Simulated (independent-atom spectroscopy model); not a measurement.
# X-ray reflectivity of CaF₂ / In₂O₃ / Al₂O₃

Calculated: specular X-ray reflectivity by Parratt recursion with Névot-Croce roughness and Henke factors; no beam divergence or background; θ is the grazing angle of incidence, not 2θ. Photon energy 8047.8 eV; layers from the top.

| layer | density (g/cm³) | thickness (nm) | roughness of its top (nm) |
| --- | --- | --- | --- |
| CaF₂ | 2.87 | 13.9 | 0.47 |
| In₂O₃ | 6.84 | 1.65 | 0.55 |
| Al₂O₃ | 3.95 | substrate | 0.55 |

```tsv
θ (°)	log₁₀ R
0.1	-0.01
0.15	-0.02
0.2	-0.04
0.25	-0.09
0.3	-1.72
0.35	-1.67
0.4	-1.43
0.45	-1.58
0.5	-2.01
0.55	-3.05
0.6	-3.12
0.65	-2.45
0.7	-2.34
0.75	-2.51
0.8	-2.96
0.85	-3.93
0.9	-3.46
0.95	-3.04
1	-2.98
1.05	-3.16
1.1	-3.62
1.15	-4.42
1.2	-3.94
1.25	-3.59
1.3	-3.55
1.35	-3.75
1.4	-4.23
1.45	-5.05
1.5	-4.50
1.55	-4.16
1.6	-4.14
1.65	-4.35
1.7	-4.87
1.75	-5.98
1.8	-5.16
1.85	-4.79
1.9	-4.76
1.95	-4.98
2	-5.53
2.05	-7.80
```

The reflectivity stays below one half from 0.3° on. Away from its ends the grid shows 6 minima deeper than 0.02 in log₁₀ R, and log₁₀ R is -7.8 at 2.05°.
